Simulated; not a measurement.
Te$_{2}$Pt in space group P-3m1 (No. 164; Te on 2d, Pt on 1a), DFT-PBE with PAW potentials, all energies at zero smearing, with the estimated change up to a 700 eV cutoff added, with one set of potentials and settings (totals compare only within such a set). Cell of 3 atoms (2 Te, 1 Pt): -26485.990 eV.

| element | reference phase | E (eV/atom) |
|---|---|---|
| Te | P3_221, 3 atoms in the cell | -6980.0553 |
| Pt | Fm-3m, 1 atoms in the cell | -12524.7059 |

Formation energy per atom, worked out: (-26485.990 − 2×(-6980.0553) − 1×(-12524.7059))/3 = -0.391 eV/atom (-38 kJ per mol of atoms), at 0 K, without zero-point energy or fitted corrections.

The PBE relaxation kept the symmetry of its start. No spin polarisation was allowed. A crystal of weakly bound layers computed without a dispersion correction: the cell and the soft elastic constants depend strongly on that. The references are the lowest solids computed at this level, not always the standard phases. Scalar-relativistic: spin–orbit coupling is off unless named, which matters more the heavier the elements.

Potentials: the earlier of the program's two PAW sets.
